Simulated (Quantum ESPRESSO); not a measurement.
BaSr(HI)2, space group P4mm (No. 99):

```xyz
6
Lattice="4.4652 0.0000 0.0000 0.0000 4.4652 0.0000 0.0000 0.0000 9.0161" Properties=species:S:1:pos:R:3 pbc="T T T"
Sr     2.2326     0.0000     7.6580
Ba     0.0000     2.2326     1.3792
H      2.2326     2.2326    -0.0771
H      0.0000     0.0000    -0.0771
I      0.0000     2.2326     6.1893
I      2.2326     0.0000     2.9599
```
The cell was made here from a computed Materials Project entry: one of 2 Ba replaced by Sr, cell and atoms relaxed (PBE without dispersion, pw.x of a modified build of Quantum ESPRESSO, symmetry kept). The parent is BaHI in P4/nmm; whether this form has been observed was not checked. The swapped cell is a model, not a known phase. Stability against distortions was not tested. The layers lie 3.2 Å apart; this gap hangs on dispersion, and neither it nor the stacking was checked against the measured crystal.

| site | Wyckoff letter | site symmetry |
|---|---|---|
| Sr | b | 4mm |
| Ba | a | 4mm |
| H | c | 2mm |
| I1 | a | 4mm |
| I2 | b | 4mm |

Cores are frozen. Sr, Ba, I had no test against all-electron runs. Spin–orbit coupling is left out, a limit on Ba, I.

Question: Where does symmetry force the field gradient to vanish or to be axial, and what does PBE PAW (JTH datasets; density from pw.x of Quantum ESPRESSO, gradients reconstructed from it by a script) give?

Answer: 
```tsv
site	by symmetry	Vzz (a.u.)	η_Q
Sr	axial, η = 0 (an axis of order 3 or more)	0.387	0.00
Ba	axial, η = 0 (an axis of order 3 or more)	0.511	0.00
H	η is free	under 0.02	–
I1	axial, η = 0 (an axis of order 3 or more)	-0.566	0.00
I2	axial, η = 0 (an axis of order 3 or more)	under 0.02	–
```
